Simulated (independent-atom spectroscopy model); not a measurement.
## Data sheet for Nd₃In₅ from an independent-atom model

Density 7.52 g/cm³ (from a DFT-relaxed cell); formula mass 1010 g/mol; mass fractions Nd 43.0 %, In 57.0 %.

**Electron-excited X-ray lines.** Simulated for a thin foil from relativistic binary-encounter-Bethe cross sections with tabulated yields, Coster-Kronig feeding and branching; no absorption or detector response. Only a fixed set of main lines is modelled (Kα, Kβ; from Sc Lℓ, Lη, Lα, Lβ1-4,6,15, Lγ1-3; from Gd Mα and Mβ, which are rough), and Siegbahn partners within 80 eV are merged at their weighted mean. Lines under 0.5 % are left out.

Conditions: 100 keV beam, spectrum up to 40 keV.

```csv
energy (keV),assignment,relative intensity
2.905,In Lℓ,3.7
3.112,In Lη,1.1
3.286,"In Lα1,2",100.0
3.487,In Lβ1,39.1
3.559,"In Lβ3,4",10.1
3.608,In Lβ6,0.74
3.714,"In Lβ2,15",11.0
3.922,In Lγ1,4.4
4.160,"In Lγ2,3",1.9
4.633,Nd Lℓ,2.1
5.146,Nd Lη,0.64
5.228,"Nd Lα1,2",53.9
5.722,Nd Lβ1,23.4
5.723,Nd Lβ4,3.5
5.829,Nd Lβ3,5.2
6.090,"Nd Lβ2,15",8.9
6.604,Nd Lγ1,4.0
6.894,"Nd Lγ2,3",2.1
24.002,In Kα2,7.4
24.210,In Kα1,14.0
27.263,"In Kβ1,3",3.9
27.863,In Kβ2,0.71
36.847,Nd Kα2,1.7
37.361,Nd Kα1,3.1
```

**X-ray optical constants.** With n = 1 − δ + iβ, δ and β are computed by summing Henke factors over the formula unit; they are rough near edges. The attenuation length counts photoabsorption alone, and no critical angle is given where β exceeds 0.3 δ.

```tsv
hν (eV)	δ	β	attenuation length (μm)	critical angle (°)
70.9	4.873e-02	7.135e-02	0.0195	–
91.84	5.305e-02	4.706e-02	0.0228	–
129	2.163e-02	2.890e-02	0.0265	–
392.4	3.053e-03	1.144e-03	0.220	–
2984.3	1.314e-04	2.026e-05	1.63	0.929
3270	1.077e-04	1.471e-05	2.05	0.841
4510.8	5.849e-05	1.243e-05	1.76	0.620
6403.8	2.952e-05	5.111e-06	3.01	0.440
9251.7	1.528e-05	1.703e-06	6.26	0.317
```

The total electron density is 1.91 per Å³.

**Electron mean free paths.** Computed with TPP-2M (inelastic) and free-atom Dirac partial waves (elastic, transport); the effective attenuation length for overlayers is L = λ(1 − 0.738 ω) with albedo ω = λ/(λ + λ_tr). The TPP-2M gap parameter is set to 0, which shortens the paths if the solid is an insulator. Both formulas are extrapolated above 2 keV.

TPP-2M valence count per formula unit: 42; free-electron plasmon energy 16.1 eV.

| energy (eV) | inelastic λ (nm) | elastic (nm) | transport (nm) | albedo | attenuation length (nm) |
| --- | --- | --- | --- | --- | --- |
| 100 | 0.540 | 0.333 | 1.15 | 0.320 | 0.412 |
| 406 | 1.12 | 0.610 | 2.13 | 0.344 | 0.834 |
| 1000 | 2.13 | 0.944 | 4.71 | 0.311 | 1.64 |
| 1400 | 2.75 | 1.12 | 6.94 | 0.284 | 2.18 |
| 3000 | 5.04 | 1.68 | 18.3 | 0.216 | 4.24 |
| 5000 | 7.66 | 2.25 | 37.3 | 0.170 | 6.69 |
| 8000 | 11.3 | 3.00 | 74.6 | 0.132 | 10.2 |
| 9590 | 13.2 | 3.35 | 97.5 | 0.119 | 12.0 |

**Photoelectron survey.** Simulated survey. Each area is atoms × Dirac-Hartree-Slater cross section × dipole angular factor (unpolarised light) × TPP-2M mean free path, with flat transmission and tabulated elemental binding energies, so there are no chemical shifts. The TPP-2M gap parameter is set to 0, which shortens the paths if the solid is an insulator. At this photon energy non-dipole terms are ignored and TPP-2M is extrapolated. Listed are full shells bound by more than 14 eV, with kinetic energy above 150 eV and area above 1 % of the strongest (a doublet is listed only if both partners pass the cuts on binding and kinetic energy, and then whole if its stronger partner passes 1 %); Auger lines and the 2s levels of N, O and F are left out, and shallow levels are bands in real solids.

Conditions: photon energy 2984.3 eV, 90° between source and analyser.

```csv
binding energy (eV),assignment,relative intensity
16.9,In 4d5/2,8.0
17.7,In 4d3/2,5.7
21.1,Nd 5p,5.8
37.5,Nd 5s,2.3
73.5,In 4p,29.2
120.5,Nd 4d,36.4
122.9,In 4s,11.0
224.6,Nd 4p3/2,25.5
243.3,Nd 4p1/2,13.2
319.2,Nd 4s,11.8
443.9,In 3d5/2,62.1
451.4,In 3d3/2,43.9
665.3,In 3p3/2,93.0
703.2,In 3p1/2,48.2
827.2,In 3s,42.0
980.4,Nd 3d5/2,100.0
1003.3,Nd 3d3/2,70.8
1297.0,Nd 3p3/2,79.5
1403.0,Nd 3p1/2,38.0
1575.0,Nd 3s,27.2
```
